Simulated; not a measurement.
According to the unnamed program at the PBEsol level (PAW), ScPdN$_{2}$ in the trigonal phase (R-3m; Sc on 3b, Pd on 3a, N on 6c) relaxes to a = 3.229 Å, c = 17.697 Å. Sc has 6 nearest neighbours from 2.15 Å (octahedral); Pd has 2 nearest neighbours from 1.88 Å (linear). Its formation energy from the elements is -202 meV/atom, with no fitted shifts.

Electronic character: metallic (no gap).

An equation-of-state fit gives a bulk modulus of 123 GPa. The highest mode at Γ lies at 731 cm⁻¹.

The start of the workflow was typed in or built on a structure type; neither database checked (COD, Materials Project) lists it. Its standing as an ambient phase is unchecked. The cell was relaxed with PBEsol under the symmetry of its start; its stability against distortions is not shown here. No spin polarisation was allowed. With an odd number of electrons in the cell and no spin polarisation, the count alone makes it a metal. As this level gives no gap, phonon frequencies hold no LO–TO term and depend on the k-mesh and smearing (Fermi–Dirac, 0.1 eV here). The references are the lowest solids computed at this level, not always the standard phases (solids in place of the gases). Spin–orbit coupling is left out wherever it is not named.

Potentials: the later of the program's two PAW sets.
